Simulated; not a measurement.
Starting cell, Sn (beta-Sn type, space group I4_1/amd):

```xyz
2
Lattice="-2.9165 2.9165 1.5792 2.9165 -2.9165 1.5792 2.9165 2.9165 -1.5792" Properties=species:S:1:pos:R:3 pbc="T T T"
Sn     0.0000     2.9165     0.7896
Sn     0.0000     0.0000     0.0000
```

In each cell atom 2 (Sn, nearest neighbour Sn at 3.022 Å; its periodic images, 3.158 Å or more away, move with it) moves by s·(0.000, -0.965, 0.261) (towards the nearest neighbour), the rest being held.

All values below come from PBEsol (plane waves to 420 eV, PAW, scalar-relativistic). k mesh 13×13×13 (Γ-centred), Fermi-Dirac smearing 0.05 eV. The energy includes the smearing's −TS. With partly filled bands, energies and forces of such displacements shift with the k mesh and the smearing. Sn was relaxed with its symmetry unable to fall. ΔE is measured from the undisplaced structure.

Task: What ΔE (eV/cell) does the calculation give at s (Å) = -0.728, -0.546, -0.364, -0.182, 0.182, 0.728?

Result: 
| s (Å) | ΔE (eV/cell) |
|---|---|
| -0.728 | 1.193 |
| -0.546 | 0.587 |
| -0.364 | 0.236 |
| -0.182 | 0.058 |
| 0.182 | 0.067 |
| 0.728 | 2.012 |

(For displaced atoms, the force is minus the slope of the energy, and its curvature is a force constant, which sets phonon frequencies.)
